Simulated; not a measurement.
## Pa: a sweep of one setting

```xyz
1
Lattice="-1.9648 1.9648 1.5841 1.9648 -1.9648 1.5841 1.9648 1.9648 -1.5841" Properties=species:S:1:pos:R:3 pbc="T T T"
Pa    0.0000    0.0000    0.0000
```

The cell is the one relaxed in the Materials Project (mp-62), not relaxed further here; entries there can be hypothetical.

Semilocal functionals without a Hubbard term describe localised f shells poorly; where the shell is localised, the real material differs.

No spin–orbit coupling, which matters for the heavy atoms here.

The calculation used DFT, LDA, all-electron LAPW, scalar-relativistic.

The runs use a Γ-centred 13×13×13 k mesh, Fermi–Dirac smearing of 0.05 eV, basis error target 1 meV/atom, no spin polarisation. One setting is then changed at a time.

```tsv
filling	energy at zero smearing less the base's (meV/atom)	P (GPa)	cutoff chosen (eV)
Fermi–Dirac 0.05 eV (base)	0.0	-6.14	213
tetrahedron	-1.1	–	213
cold 0.15 eV	0.3	-6.24	213
Gaussian 0.2 eV	-0.8	-6.11	213
Fermi–Dirac 0.01 eV	0.6	-6.16	213
Methfessel–Paxton 0.2 eV	0.1	-6.18	213
```

Time and hardware: 6 timed runs behind this took 22 to 32 s of wall time each (median 26 s), on one thread (processor not recorded). The program was a development build.
